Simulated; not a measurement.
## Migration: a Ti vacancy in rutile TiO2, 71 atoms, charge −4

All numbers below come from DFT, PBEsol, PAW, plane waves.

Command:

```sh
dft run in.yaml --threads 4 --pin off --max-ram 42750MiB --runs-dir r --events-out ev --progress --plain --backend cuda --devices 0, --max-vram 37GiB
```

The input less its lattice and atoms:

```yaml
crystal:
  symmetry: { detect: false }
kpoints:
  mp_grid: { grid: [1, 1, 1], shift: [0.25, 0.25, 0.25] }
hamiltonian:
  xc: pbesol
total_charge: -4
scf:
  occupations: { method: fermi_dirac, width: 0.01 }
neb:
  images: 5
  f_tol: 0.06
  max_iterations: 90
  relax_end_points: true
```

First end, relaxed:

```
Ti O
1.0
     9.18283    0.00000    0.00000
     0.00000    9.18283    0.00000
     0.00000    0.00000    8.81661
Ti O
23 48
Direct
  0.99999 0.99946 0.99482
  0.00009 0.99961 0.32785
  0.00018 0.99956 0.66126
  0.00026 0.50004 0.99933
  0.00033 0.49932 0.33309
  0.99944 0.49932 0.66681
  0.50014 0.00011 0.99933
  0.50039 0.99937 0.33309
  0.49940 0.99924 0.66683
  0.49975 0.49914 0.01226
  0.50049 0.49982 0.65493
  0.25584 0.25521 0.17239
  0.25620 0.25555 0.49569
  0.24604 0.24605 0.83376
  0.25605 0.74475 0.16671
  0.25505 0.74364 0.49979
  0.25536 0.74405 0.83324
  0.74528 0.25552 0.16673
  0.74424 0.25445 0.49988
  0.74470 0.25473 0.83327
  0.74427 0.74364 0.17054
  0.74456 0.74393 0.49396
  0.75352 0.75351 0.83258
  0.15259 0.15212 0.99844
  0.15157 0.15113 0.33357
  0.15264 0.15216 0.66821
  0.14612 0.65465 0.99812
  0.15089 0.65170 0.33329
  0.14604 0.65481 0.66888
  0.65505 0.14572 0.99814
  0.65226 0.15033 0.33329
  0.65522 0.14563 0.66888
  0.65302 0.65254 0.99940
  0.65768 0.65728 0.33312
  0.65315 0.65266 0.66731
  0.34722 0.34671 0.99950
  0.34256 0.34217 0.33347
  0.34726 0.34679 0.66739
  0.34512 0.85379 0.99810
  0.34815 0.84899 0.33360
  0.34515 0.85376 0.66886
  0.85418 0.34473 0.99811
  0.84954 0.34759 0.33361
  0.85417 0.34473 0.66886
  0.84754 0.84705 0.99872
  0.84875 0.84832 0.33364
  0.84788 0.84742 0.66853
  0.09844 0.40341 0.16684
  0.09852 0.40356 0.50014
  0.10037 0.40466 0.83349
  0.09723 0.90257 0.16605
  0.09737 0.90252 0.50093
  0.09766 0.90223 0.83376
  0.60706 0.39296 0.14719
  0.60698 0.39284 0.51987
  0.60010 0.39974 0.83354
  0.59639 0.90139 0.16688
  0.59638 0.90136 0.50017
  0.59519 0.89950 0.83350
  0.40389 0.09796 0.16699
  0.40405 0.09806 0.50000
  0.40507 0.09997 0.83347
  0.39339 0.60659 0.14706
  0.39330 0.60650 0.52000
  0.40017 0.59968 0.83355
  0.90304 0.09677 0.16603
  0.90299 0.09688 0.50098
  0.90262 0.09725 0.83378
  0.90186 0.59589 0.16702
  0.90184 0.59590 0.50004
  0.89989 0.59478 0.83348
```

The last end differs by the jump below and was relaxed too.

Atom 22 (Ti) jumps. The converged band:

```tsv
image	path length (Å)	energy (eV)	x of the mover (Å)	y (Å)	z (Å)
0	0.00	0.000	6.837	6.831	4.355
1	0.88	0.794	6.467	6.458	4.309
2	1.76	1.609	5.948	5.921	4.280
3	2.64	1.651	5.551	5.546	4.146
4	3.52	2.319	5.182	5.178	3.779
5	4.33	0.607	4.858	4.854	3.232
6	5.13	0.024	4.648	4.646	2.940
```

Highest image (4):

```xyz
71
Lattice="9.1828 0.0000 0.0000 0.0000 9.1828 0.0000 0.0000 0.0000 8.8166" Properties=species:S:1:pos:R:3 pbc="T T T"
Ti    0.0017    9.1803    0.0424
Ti    9.1685    9.1644    2.9287
Ti    9.0831    9.0792    5.8898
Ti    0.0508    4.5710    8.7968
Ti    9.1180    4.6354    2.9543
Ti    9.1260    4.6059    5.8155
Ti    4.5768    0.0446    8.7963
Ti    4.6403    9.1132    2.9533
Ti    4.6094    9.1226    5.8147
Ti    4.6730    4.6685    0.2888
Ti    4.4443    4.4403    6.2314
Ti    2.4169    2.4111    1.4648
Ti    2.2851    2.2811    4.3004
Ti    2.2022    2.1969    7.3124
Ti    2.3416    6.8709    1.5118
Ti    2.2163    6.8831    4.4534
Ti    2.2699    6.9463    7.3965
Ti    6.8752    2.3374    1.5121
Ti    6.8870    2.2122    4.4538
Ti    6.9505    2.2659    7.3969
Ti    7.0302    7.0234    1.3596
Ti    5.1819    5.1777    3.7787
Ti    6.7523    6.7479    7.0409
O     1.4185    1.4145    8.8019
O     1.4045    1.4003    2.9140
O     1.3884    1.3842    5.8804
O     1.3805    6.0232    8.8143
O     1.3717    6.0251    2.9349
O     1.3565    6.0193    5.9021
O     6.0273    1.3766    8.8143
O     6.0293    1.3676    2.9348
O     6.0234    1.3524    5.9022
O     5.9985    5.9943    8.7329
O     6.1018    6.0996    2.6784
O     5.8229    5.8187    5.7041
O     3.2393    3.2350    0.0132
O     3.1717    3.1674    2.9462
O     3.1679    3.1639    5.8849
O     3.1924    7.8110    8.8071
O     3.1965    7.7828    2.9673
O     3.1735    7.7918    5.8775
O     7.8153    3.1882    8.8072
O     7.7871    3.1923    2.9674
O     7.7959    3.1694    5.8775
O     7.8403    7.8365    8.6934
O     7.9110    7.9069    2.6913
O     7.8122    7.8082    5.9943
O     0.9076    3.7031    1.4396
O     0.9196    3.6936    4.3941
O     0.9230    3.7083    7.3397
O     0.9761    8.3404    1.4246
O     0.8943    8.2885    4.4099
O     0.9445    8.3165    7.3348
O     5.5909    3.6687    1.4880
O     5.5195    3.5810    4.5261
O     5.5074    3.6405    7.4414
O     5.5040    8.3206    1.4168
O     5.4257    8.3204    4.3888
O     5.4583    8.2307    7.3138
O     3.7074    0.9031    1.4396
O     3.6976    0.9155    4.3941
O     3.7124    0.9189    7.3399
O     3.6723    5.5864    1.4875
O     3.5853    5.5153    4.5260
O     3.6446    5.5033    7.4414
O     8.3445    0.9720    1.4247
O     8.2927    0.8901    4.4099
O     8.3206    0.9405    7.3347
O     8.3247    5.4995    1.4171
O     8.3243    5.4215    4.3887
O     8.2347    5.4543    7.3138
```

Q: What are the barriers forward and back?

A: 2.319 eV forward and 2.296 eV back, at the single k point (¼, ¼, ¼) without its symmetry partners and without charge corrections. The one k point singles out an axis, so the ends can be distorted along it and jumps that symmetry makes equal can differ. The highest image climbed; that it is a first-order saddle isn't proved.

Time: 110 s of wall time on one NVIDIA H100 with 4 processor threads, on a host shared with other runs; peak host memory 1.9 GiB.
